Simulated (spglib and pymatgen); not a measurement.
Space group Pm-3m (No. 221); a = b = c = 4.105 Å, α = β = γ = 90.00°

```csv
atom,site,symmetry,x,y,z
Rb,1b,m-3m,0.5000,0.5000,0.5000
Au,1a,m-3m,0.0000,0.0000,0.0000
```

All Au atoms are moved by 0.15 Å along [110], the rest is kept.

Problem. Which space group has the crystal after this change?

Solution. Orthorhombic, point group mm2 (order 4, from 48), Pearson symbol oS4. (No energy is implied.) Sites in one of the equivalent settings:

Space group Amm2 (No. 38); a = 4.105 Å, b = c = 5.805 Å, α = β = γ = 90.00°

```csv
atom,site,symmetry,x,y,z
Rb,2b,mm2,0.5000,0.0000,0.5000
Au,2a,mm2,0.0000,0.0000,0.0258
```

Coordinates from mp-30373 of the Materials Project (computed, not measured). Worked out with spglib and pymatgen to 0.01 Å.
